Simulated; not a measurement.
Yb:
```xyz
1
Lattice="0.0000 2.6112 2.6112 2.6112 0.0000 2.6112 2.6112 2.6112 0.0000" Properties=species:S:1:pos:R:3 pbc="T T T"
Yb     0.0000     0.0000     0.0000
```

Relaxed with PBE. Special points in fractions of this cell's reciprocal vectors: Γ (0.000, 0.000, 0.000); X (0.500, 0.000, 0.500); U (0.625, 0.250, 0.625); K (0.375, 0.375, 0.750); L (0.500, 0.500, 0.500); W (0.500, 0.250, 0.750).

Problem. List the band energies nearest the Fermi level at these points for the unnamed program at the PBE level (PAW).

Solution. In eV from the Fermi level; about four levels below and three above (degenerate sets whole), none deeper than 8.9 eV; points with the same levels are listed once.

| k | below | above |
|---|---|---|
| Γ | -0.41 -0.41 -0.41 -0.31 -0.31 -0.31 | 2.86 2.86 2.86 |
| X | -0.41 -0.41 -0.41 -0.41 -0.35 -0.34 -0.34 | 0.07 1.74 6.62 |
| U | -0.39 -0.34 -0.33 -0.17 | 0.10 1.24 4.55 |
| L | -0.42 -0.42 -0.32 -0.32 -0.31 | 0.37 2.64 2.64 |
| W | -0.38 -0.38 -0.35 -0.02 | 0.79 0.79 2.86 |

Space group Fm-3m (fcc (Cu type)). The PBE relaxation kept the symmetry of its start. The workflow began spin-polarised and lost its moments. The 4f shell is in the valence. No Hubbard U is applied. Scalar-relativistic: spin–orbit coupling is off unless named, which matters more the heavier the elements.

Potentials: the later of the program's two PAW sets.
